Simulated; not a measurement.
AlB2 in space group P6/mmm (No. 191; Al on 1a, B on 2d) under volume change, PBE (plane waves, PAW), shape and atoms relaxed at each volume.

```csv
V (Å³/atom),E − E(relaxed) (meV/atom),P (GPa)
7.801,45.9,20.70
8.058,19.3,12.66
8.315,[?],[?]
8.572,0.0,-0.01
8.829,[?],[?]
9.086,15.3,-9.04
9.344,32.5,-12.50
```

Task: What belongs in the gaps?

Result: 
- 8.829, E − E(relaxed) (meV/atom): 4.1
- 8.829, P (GPa): -4.87
- 8.315, E − E(relaxed) (meV/atom): 4.6
- 8.315, P (GPa): 5.84

Task: What does a third-order Birch–Murnaghan fit give for V₀, B₀ and B′?

Result: V₀ = 8.57 Å³/atom, B₀ = 177 GPa, B′ = 4.5.

The cell was relaxed with PBE under the symmetry of its start.

Potentials: the earlier of the program's two PAW sets.
